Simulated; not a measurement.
TiV₃O₈ (Cmmm) at 3 levels of theory

One geometry, relaxed with PBE; plane waves with PAW potentials, scalar-relativistic. Collinear spin, ending at 3.0 μB a primitive cell. Gaps are the least over mesh and band path; pressure is positive in compression.

```yaml
crystal:
  lattice:
    - [3.24252, -3.26000, 0.00000]
    - [3.24252, 3.26000, 0.00000]
    - [0.00000, 0.00000, 5.74871]
  atoms:
    - { symbol: Ti, position: [0.50000, 0.50000, 0.50000] }
    - { symbol: V, position: [0.00000, 0.00000, 0.75609] }
    - { symbol: V, position: [0.00000, 0.00000, 0.24391] }
    - { symbol: V, position: [0.50000, 0.50000, 0.00000] }
    - { symbol: O, position: [0.69949, 0.69949, 0.75618] }
    - { symbol: O, position: [0.69949, 0.69949, 0.24382] }
    - { symbol: O, position: [0.30051, 0.30051, 0.75618] }
    - { symbol: O, position: [0.30051, 0.30051, 0.24382] }
    - { symbol: O, position: [0.20117, 0.79883, 0.00000] }
    - { symbol: O, position: [0.19264, 0.80736, 0.50000] }
    - { symbol: O, position: [0.79883, 0.20117, 0.00000] }
    - { symbol: O, position: [0.80736, 0.19264, 0.50000] }
```

```csv
level,cutoff (eV),k mesh,gap (eV),pressure (GPa),largest moment (μB)
PBE,420,8×8×8,0,0.0,0.81
```

Question: What comes out on the same cell with r2SCAN, PBEsol?

Answer:
```json
{"level": "r2SCAN", "cutoff (eV)": "500", "k mesh": "8×8×8", "gap (eV)": "0", "pressure (GPa)": "-5.4", "largest moment (μB)": "0.88"}
{"level": "PBEsol", "cutoff (eV)": "420", "k mesh": "8×8×8", "gap (eV)": "0", "pressure (GPa)": "-7.6", "largest moment (μB)": "0.80"}
```

The state reached may not be the lowest one. Moments started parallel, and an antiferromagnetic order may lie lower.

It was reached by relaxing an invented guess, and it needn't be the stable form of this composition.

Cost: 4 of the runs behind this (inputs of 12 atoms) needed 5.7 to 17 min of wall time each, on one thread of Intel Xeon at 2.7 GHz. Among them: PBEsol single point, 7.8 min; PBE cell relaxation, 9.9 min; r2SCAN single point, 17 min. Launch command: `dft run input.yaml --threads 1 --pin off --max-ram 2560MiB --backend cpu --events-out ev --progress --plain --runs-dir out`. Each time covers all that its run computed. The hosts were shared, so the times are rough. The program was a development build.
